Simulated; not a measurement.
Question: SnF4 in space group I4/mmm (No. 139; Sn on 2a, F on 4e, F on 4c) is relaxed with DFT-r²SCAN with PAW potentials. What lattice parameters of the conventional cell result?

Answer: a = 4.077 Å, c = 7.867 Å.

Question: Give the free coordinates with the occupied sites.

Answer: In one choice of origin and axes:

```tsv
atom	site	symmetry	x	y	z
Sn	2a	4/mmm	0.0000	0.0000	0.0000
F	4e	4mm	0.0000	0.0000	0.2399
F	4c	mmm.	0.0000	0.5000	0.0000
```

Question: Is it a metal or does it have a gap at this level?

Answer: A gap of 4.20 eV, indirect.

The first step of the workflow began from a Materials Project structure, measured or hypothetical; the Crystallography Open Database files this formula in space group No. 139, but the cells were not matched. Whether it is the stable phase at ambient conditions was not checked. The r²SCAN relaxation kept the symmetry of its start; its stability against distortions is not shown here. A crystal of weakly bound layers computed without a dispersion correction: the cell and the soft elastic constants depend strongly on that. Spin–orbit coupling is left out wherever it is not named.

Potentials: the later of the program's two PAW sets.
